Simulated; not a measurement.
The relaxed structure here is a generated cell of Ge2Pd: the first start was made by placing the elements on the sites of a structure type, and the end was not matched to a known phase here, so it may be hypothetical.

A relaxed structure of Ge2Pd. The numbers are results of r2SCAN (plane waves to 500 eV, PAW, scalar-relativistic), not measurements.

```cif
data_Ge8Pd4
_chemical_formula_sum 'Pd4 Ge8'
_space_group_name_H-M_alt 'P 1'
_space_group_IT_number 1
_cell_length_a 6.06573
_cell_length_b 6.06573
_cell_length_c 6.06573
_cell_angle_alpha 90.000
_cell_angle_beta 90.000
_cell_angle_gamma 90.000
loop_
_space_group_symop_operation_xyz
  'x, y, z'
loop_
_atom_site_label
_atom_site_type_symbol
_atom_site_fract_x
_atom_site_fract_y
_atom_site_fract_z
_atom_site_occupancy
Pd1 Pd 0.00000 0.00000 0.00000 1
Pd2 Pd 0.50000 0.50000 0.00000 1
Pd3 Pd 0.00000 0.50000 0.50000 1
Pd4 Pd 0.50000 0.00000 0.50000 1
Ge1 Ge 0.38011 0.38011 0.38011 1
Ge2 Ge 0.88011 0.11989 0.61989 1
Ge3 Ge 0.61989 0.88011 0.11989 1
Ge4 Ge 0.11989 0.61989 0.88011 1
Ge5 Ge 0.61989 0.61989 0.61989 1
Ge6 Ge 0.11989 0.88011 0.38011 1
Ge7 Ge 0.38011 0.11989 0.88011 1
Ge8 Ge 0.88011 0.38011 0.11989 1
```

Q: Find the space group and the Wyckoff positions (tolerance 0.01 Å).

A: Space group Pa-3 (No. 205); a = b = c = 6.0657 Å, α = β = γ = 90.00°

```json
[
 {"atom": "Pd", "site": "4a", "symmetry": ".-3.", "x": "0.0000", "y": "0.0000", "z": "0.0000"},
 {"atom": "Ge", "site": "8c", "symmetry": ".3.", "x": "0.3801", "y": "0.3801", "z": "0.3801"}
]
```

This is the AFLOW prototype AB2_cP12_205_a_c (C2, as in FeS2).

Q: Give the shortest distances between elements (the closest pairs, up to four, under 3.6 Å).

A: Ge–Ge 2.52 Å; Ge–Pd 2.52 Å.

```json
{
  "volume_per_atom": "18.60 Å³",
  "band_gap": "no gap (metallic)",
  "Density of states at the Fermi level": "about 0.37 states/eV/atom (0.05 eV Fermi–Dirac broadening, 6×6×6 k-mesh)"
}
```

No spin polarisation in the result.

The run could not lose the symmetry of its start, so the end can be a saddle point.
